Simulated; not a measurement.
Data:

Starting cell, HgI2 (space group P4_2/nmc):

```xyz
6
Lattice="4.4137 0.0000 0.0000 0.0000 4.4137 0.0000 0.0000 0.0000 12.3445" Properties=species:S:1:pos:R:3 pbc="T T T"
Hg     0.0000     0.0000     6.1723
Hg     2.2068     2.2068     0.0000
I      2.2068     0.0000     1.7801
I      2.2068     0.0000     7.9523
I      0.0000     2.2068     4.3922
I      0.0000     2.2068    10.5644
```

Scan: atom 4 (I, nearest neighbour Hg at 2.835 Å; its periodic images, 4.4 Å or more away, move with it) is displaced along Cartesian z, direction (0.000, 0.000, 1.000) in Cartesian axes, by s. The other atoms stay.

Computed with PBE-D3(BJ) (plane waves to 420 eV, PAW, scalar-relativistic). k mesh 6×6×3 (Γ-centred), Fermi-Dirac smearing 0.05 eV. E stands for the smeared free energy. HgI2 was relaxed with its symmetry unable to fall. Spin-orbit coupling is left out, though Hg and I are heavy. ΔE is measured from the undisplaced structure.

The scan covers s from -0.280 to 0.280 Å in 11 points.

Question: Is this a single well or a double well?

Answer: A single well with its minimum at or next to zero displacement.

Question: Is the energy the same for displacements of ±0.280 Å, and if not, which side lies higher?

Answer: Not even: the negative side lies higher at ±0.280 Å. With its periodic images moving along, the atom's site symmetry in this cell is mm2.

Question: What force acts on the atom along the line at s = -0.280 Å?

Answer: 1.36 eV/Å.

Question: What is the force constant k = d²E/ds² of this move at s = 0?

Answer: 4.19 eV/Å².

(For displaced atoms, the force is minus the slope of the energy, and its curvature is a force constant, which sets phonon frequencies.)
